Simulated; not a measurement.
**PaGe (CsCl-type structure): a workflow**

Computed with an electronic-structure code (plane waves, PAW, 420 eV cutoff): PBEsol, scalar-relativistic, collinear spin, 10×10×10 k-mesh, Gaussian smearing of 0.05 eV; PAW files: the program's generated set soft_2.

The cell came from substitution into a structure type; whether the compound takes it is for experiment to say.

The start:

```xyz
2
Lattice="3.6174 0.0000 0.0000 0.0000 3.6174 0.0000 0.0000 0.0000 3.6174" Properties=species:S:1:pos:R:3 pbc="T T T"
Pa    0.0000    0.0000    0.0000
Ge    1.8087    1.8087    1.8087
```

Starting moments (μB, in the order of the atoms): 2.0, 0.0.

The first steps of the search for zero pressure:

```tsv
run	level	k-mesh	kind	V (Å³/atom)	P (GPa)	gap on the mesh (eV)	largest moment (μB)
1	PBEsol	10×10×10	fixed cell	23.67	-10.8	metal	0.27
```

Problem. At which volume does PBEsol reach zero pressure?

Solution. 20.99 Å³/atom, about 11.3 % under the start.

The steps that followed:

```tsv
run	level	k-mesh	kind	V (Å³/atom)	P (GPa)	E − E(final) (meV/atom)	gap on the mesh (eV)	largest moment (μB)
2	PBEsol	10×10×10	fixed cell	22.48	-7.0	34.8	metal	0.11
3	PBEsol	10×10×10	fixed cell	21.36	-2.0	2.3	metal	0.05
4	PBEsol	10×10×10	fixed cell	20.99	0.0	0.0	metal	0.00
```

The final structure (symmetry read at 0.01 Å). It takes space group Pm-3m (No. 221, cubic). Conventional cell: a = 3.475 Å, b = 3.475 Å, c = 3.475 Å, α = 90.00°, β = 90.00°, γ = 90.00°. Pa (site symmetry m-3m) is surrounded by 8 Ge at 3.01 Å. Around Ge (site symmetry m-3m) lie 8 Pa at 3.01 Å. (Neighbours are counted to 15 % beyond the shortest distance.)

```csv
atom,site,symmetry,x,y,z
Pa,1a,m-3m,0.0000,0.0000,0.0000
Ge,1b,m-3m,0.5000,0.5000,0.5000
```

- At the final geometry the gap, band path included, is zero (metallic) and no site carries a moment.
- The equation of state gives B0 = 118 GPa and B0′ = 4.2.
- Against the elements' standard states, run alike and uncorrected, the formation energy is -0.35 eV/atom.
- The runs in the table took roughly 2.1 core-minutes.

**What lies behind the numbers.**

The calculation's cell holds 27 valence electrons, an odd number. Without magnetic order each band takes two, so one stays part-filled and the crystal must be a metal. (Only strong correlation, outside this picture, could make a Mott insulator of it.)

Scalar-relativistic only: spin–orbit splittings of the heavy atoms' levels are missing. The starting moments died out; a magnetic state reached from other starts isn't excluded.
